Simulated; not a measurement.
**RaH2, relaxed from a ThH2-type start to space group Fm-3m (read at 0.02 Å)**

Computed with an electronic-structure code (plane waves, PAW, 600 eV cutoff): PBE, scalar-relativistic, no spin polarisation, Γ-centred 8×8×8 mesh, 0.05 eV Gaussian smearing. The datasets are the program's generated set soft_2.

```xyz
3
Lattice="-2.3176 2.3176 3.2737 2.3176 -2.3176 3.2737 2.3176 2.3176 -3.2737" Properties=species:S:1:pos:R:3 pbc="T T T"
Ra    0.0000    0.0000    0.0000
H     0.0000    2.3176    1.6368
H     2.3176    0.0000    1.6368
```

This is a trial structure made by placing the elements on a prototype's sites, so it needn't be the stable form.

Cell and atoms are those of this level's equilibrium.

Elastic constants come from the stress of slightly strained cells with relaxed atoms, in GPa, Voigt order xx, yy, zz, yz, xz, xy in the Cartesian frame of the vectors above.

```
46.7 13.3 15.6  0.0  0.0  0.0
13.3 46.7 15.6  0.0  0.0  0.0
15.6 15.6 44.2  0.0  0.0  0.0
 0.0  0.0  0.0 16.7  0.0  0.0
 0.0  0.0  0.0  0.0 16.7  0.0
 0.0  0.0  0.0  0.0  0.0 14.4
```

Q: Work out the Voigt, Reuss and Hill moduli.

A: Voigt: K = (C11 + C22 + C33 + 2(C12 + C13 + C23))/9 = 25 GPa, G = (C11 + C22 + C33 − C12 − C13 − C23 + 3(C44 + C55 + C66))/15 = 15.8 GPa. Reuss, from the compliances S = C⁻¹: K = 25 GPa, G = 15.7 GPa. Hill means: K = 25 GPa, G = 15.7 GPa.

Q: And Young's modulus, Poisson's ratio, Pugh's ratio and the anisotropy?

A: E = 9KG/(3K + G) = 39 GPa, ν = (3K − 2G)/(6K + 2G) = 0.24, K/G = 1.60 (under the 1.75 that Pugh's rule, made for metals, takes as the line between brittle and ductile), universal anisotropy index 5G_V/G_R + K_V/K_R − 6 = 0.03. The eigenvalues of C are 14.4, 16.7, 16.7, 29, 33, 76 GPa, all positive.

Q: What sound velocities and Debye temperature follow for a polycrystal?

A: With a density of 5.383 g/cm³ (mean mass 76.0 u, 23.44 Å³/atom), K = 25.17 and G = 15.73 GPa from the unrounded constants, v_l = √((K + 4G/3)/ρ) = 2930 m/s and v_t = √(G/ρ) = 1710 m/s. The mean [(1/v_l³ + 2/v_t³)/3]^(−1/3) is 1900 m/s, and θ_D = (ħ/k_B)(6π²/V)^(1/3) v_m ≈ 200 K, with V the volume an atom. This is the low-temperature, elastic estimate.

The equation of state, an independent route, gives B0 = 25 GPa; its match is the Reuss value, 25 GPa, which holds for uniform pressure.

Run time: 98 s on 2 threads of Arm Neoverse V1, with other jobs on the host, peak memory 0.68 GiB.

For elements this heavy, spin–orbit coupling would shift levels and gaps; it isn't included here.
